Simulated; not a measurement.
Input:

Input:
```yaml
crystal:
  lattice:
    - [3.5282619024, 0.0, 0.0]
    - [0.0, 3.5282619024, 0.0]
    - [0.0, 0.0, 9.30466096]
  atoms:
    - { symbol: Hf, position: [0.0, 0.5, 0.7712830854] }
    - { symbol: Hf, position: [0.5, 0.0, 0.2287169146] }
    - { symbol: Si, position: [0.0, 0.0, 0.0] }
    - { symbol: Si, position: [0.5, 0.5, 0.0] }
    - { symbol: Se, position: [0.5, 0.0, 0.6483166129] }
    - { symbol: Se, position: [0.0, 0.5, 0.3516833871] }
kpoints:
  mp_grid: { grid: [12, 12, 5] }
  band_path:
    path:
      - [[0.0, 0.0, 0.0], [0.0, 0.5, 0.0], [0.5, 0.5, 0.0], [0.0, 0.0, 0.0], [0.0, 0.0, 0.5], [0.0, 0.5, 0.5], [0.5, 0.5, 0.5], [0.0, 0.0, 0.5]]  # Γ-X-M-Γ-Z-R-A-Z
      - [[0.0, 0.5, 0.0], [0.0, 0.5, 0.5]]  # X-R
      - [[0.5, 0.5, 0.0], [0.5, 0.5, 0.5]]  # M-A
    npoints: 12
hamiltonian:
  xc: r2scan
  pseudopotentials: { kind: paw }
scf:
  n_extra_bands: 12
  convergence: { dr2_threshold: 0.0000000001 }
  occupations: { method: gaussian, width: 0.05 }
checkpoint: { write: metal.run }
output:
  forces: true
  stress: true
  eigenvalues: true
  cutoff_correction: 700 eV
  dos:
    e_range: [-15.0, 12.0]
    de: 0.05
    nscf_kmesh: { grid: [18, 18, 7] }
    projected: { site_lists: { cell: [Hf, Se, Si] } }
```

Output (shortened):

```
Pseudopotential: Hf, paw, valence charge 26
Pseudopotential: Si, paw, valence charge 4
Pseudopotential: Se, paw, valence charge 16
Functional definition: r2SCAN
Crystal: 6 atoms, lattice volume = 115.830 Å³
Basis set: ecut = 500 eV, 2993 PW (Γ), exchange–correlation on 108×108×288 points (64 copies of the dense FFT grid, shifted against one another)
Bands: 58, of which v1, the nominal top of the filled ones, is band 46 counted from 1 (45 counted from 0)
Symmetry: 16 space group operations
Space group: P4/nmm (ITA 129), of the structure as read, at distance tolerance 4.9e-5 Å
k-points: 84 of 720
SCF iter   1: F=—  HF=-43707.031894 eV  |F-HF|=—  |Δ(HF+E_count)|=         —  Δρ=6.96e-3  dr2=1.01e-1  dr2_τ=8.58e-2  ethr=1.77e-3  ⟨swp⟩=5.7  Hψ=16795  notcnv=0  defer=58
preconditioner: auto → Resta (q_TF=auto, 2.626 Å⁻¹)
SCF iter   2: F=—  HF=-43707.111586 eV  |F-HF|=—  |Δ(HF+E_count)|=   7.97e-2  Δρ=3.67e-3  dr2=1.71e-2  dr2_τ=2.03e-3  ethr=1.10e-4  ⟨swp⟩=2.2  Hψ=10072  notcnv=0  defer=448
SCF iter   3: F=—  HF=-43707.110716 eV  |F-HF|=—  |Δ(HF+E_count)|=   8.70e-4  Δρ=2.37e-3  dr2=4.83e-3  dr2_τ=3.56e-4  ethr=1.86e-5  ⟨swp⟩=2.0  Hψ=6763  notcnv=0  defer=448
SCF iter   4: F=—  HF=-43707.112230 eV  |F-HF|=—  |Δ(HF+E_count)|=   1.51e-3  Δρ=8.08e-4  dr2=7.35e-4  dr2_τ=5.43e-5  ethr=5.25e-6  ⟨swp⟩=2.0  Hψ=6723  notcnv=0  defer=448
SCF iter   5: F=—  HF=-43707.112392 eV  |F-HF|=—  |Δ(HF+E_count)|=   1.62e-4  Δρ=2.03e-4  dr2=3.59e-5  dr2_τ=1.28e-6  ethr=7.98e-7  ⟨swp⟩=2.0  Hψ=6779  notcnv=0  defer=448
SCF iter   6: F=—  HF=-43707.112408 eV  |F-HF|=—  |Δ(HF+E_count)|=   1.55e-5  Δρ=5.32e-5  dr2=4.67e-6  dr2_τ=2.09e-7  ethr=3.90e-8  ⟨swp⟩=2.3  Hψ=7974  notcnv=0  defer=448
SCF iter   7: F=—  HF=-43707.112410 eV  |F-HF|=—  |Δ(HF+E_count)|=   2.30e-6  Δρ=2.09e-5  dr2=5.69e-7  dr2_τ=1.39e-8  ethr=5.07e-9  ⟨swp⟩=2.0  Hψ=8127  notcnv=0  defer=448
SCF iter   8: F=—  HF=-43707.112410 eV  |F-HF|=—  |Δ(HF+E_count)|=   3.63e-7  Δρ=6.99e-6  dr2=8.91e-8  dr2_τ=3.28e-9  ethr=6.18e-10  ⟨swp⟩=2.0  Hψ=7028  notcnv=0  defer=448
SCF iter  11: F=-43707.112410 eV  HF=-43707.112410 eV  |F-HF|=2.91e-11  |Δ(HF+E_count)|=  1.02e-10  Δρ=6.33e-8  dr2=3.94e-12  dr2_τ=7.02e-13  ethr=1.00e-12  ⟨swp⟩=9.7  Hψ=20808  notcnv=0
the last iteration of the SCF fills more bands at one k-point than at another …
SCF 1 converged in 11 iterations: F = -43707.112410 eV  dr2 = 3.94e-12
NSCF: frozen V_eff on 111 k-points
NSCF: frozen V_eff on 220 k-points
SCF converged after 11 iterations
Free energy (F): -43707.112410 eV
Harris-Foulkes:  -43707.112410 eV  (|F-HF|=2.91e-11)
Internal energy: -43707.112149 eV  (E = F + TS)
E sigma→0 (E₀):  -43707.112279 eV
Entropy (-TS):   -0.000262 eV (-0.044 meV/atom)
Estimated correction to a cutoff of 700 eV: -0.003389 eV
Fermi energy:    14.211252 eV
--- Per-component energies (eV) ---
  E_band       = -832.952847
  E_kinetic    = 1170.396516
  E_local      = -17572.549132  (includes V_loc(G=0)·N_el)
  E_nonlocal   = -3639.936304
  E_hartree    = 8404.744019
  E_xc         = -869.953241
  E_vxc        = -902.337893  (∫ρ·V_xc dr)
  E_paw        = -18789.879515  (= ΣΔE_a)
  E_vpaw       = 3259.068960  (= ΣTr[D̂ρ^β])
  E_aug_tail   = -0.000415  (compensation charges beyond the density's cutoff)
  E_vtau       = 42.917286  (kinetic-family band-sum trace: ∫τ·v_τ [+ j·A + Jᵃ·Aᵃ] dr)
  E_ewald      = -12406.894712
  E_core_change = -3.039363  (= ΣΔE_core)
  E_smearing   = -0.000262  (= −TS)
  E_closure    =  0.000000  (closes the sum)
  Σ components = -43707.112410   (vs F -43707.112410, Δ=0.00e0)
  [band-id]    e_kinetic+e_local+e_nonlocal+2·e_hartree+e_vxc+e_vpaw+e_augmentation_tail+e_vtau = -832.952945   (vs E_band -832.952847, Δ=-9.80e-5)
--- Forces (eV/Å), atoms counted from 1 ---
  atom   1  Hf     0.00000000     0.00000000    -0.00004701
  atom   2  Hf     0.00000000     0.00000000     0.00004701
  atom   3  Si     0.00000000     0.00000000     0.00000000
  atom   4  Si     0.00000000     0.00000000     0.00000000
  atom   5  Se     0.00000000     0.00000000    -0.00370957
  atom   6  Se     0.00000000     0.00000000     0.00370957
  max |Σ_I F_I| component: 2.08e-17 eV/Å
--- Stress (GPa, compression-positive) ---
       -0.001728       0.000000       0.000000
        0.000000      -0.001728       0.000000
        0.000000       0.000000       0.013132
  P = ⅓ Tr σ = 0.0032 GPa (0.032 kbar)
--- Band table (eV; the first three rows and the last of 84) ---
  k-point 0: bands = ["-50.1173", "-50.1173", "-34.5832", "-34.5830", "-34.5757", "-34.5756", "-34.5617", "-34.5617", "-34.5612", "-34.5612", "-34.5551", "-34.5550", "-18.2203", "-18.2082", "-18.0536", "-18.0536", "-18.0528", "-18.0528", "-0.8943", "-0.2955", …
  k-point 1: bands = ["-50.1173", "-50.1173", "-34.5832", "-34.5830", "-34.5757", "-34.5756", "-34.5617", "-34.5617", "-34.5612", "-34.5612", "-34.5551", "-34.5550", "-18.2200", "-18.2085", "-18.0536", "-18.0536", "-18.0528", "-18.0528", "-0.8668", "-0.3401", …
  k-point 2: bands = ["-50.1173", "-50.1173", "-34.5832", "-34.5830", "-34.5757", "-34.5756", "-34.5617", "-34.5617", "-34.5612", "-34.5612", "-34.5551", "-34.5550", "-18.2194", "-18.2090", "-18.0536", "-18.0536", "-18.0529", "-18.0529", "-0.8107", "-0.4227", …
  k-point 83: bands = ["-50.1071", "-50.1071", "-34.5840", "-34.5840", "-34.5725", "-34.5725", "-34.5623", "-34.5623", "-34.5616", "-34.5616", "-34.5539", "-34.5539", "-18.2009", "-18.2009", "-18.1988", "-18.1988", "-18.1690", "-18.1690", "0.5626", "0.5626", …
```

Cost: very roughly 2.4 core-minutes on shared cores.

The first step of the workflow began from a Materials Project structure, measured or hypothetical; the Crystallography Open Database files this formula in space group No. 129, but the cells were not matched. Its standing as an ambient phase is unchecked. The cell was relaxed with r²SCAN under the symmetry of its start; whether a distortion lowers the energy is not shown. The run is not spin-polarised. Scalar-relativistic: spin–orbit coupling is off unless named, which matters more the heavier the elements.

Potentials: the later of the program's two PAW sets.

The program is a plane-wave DFT code.
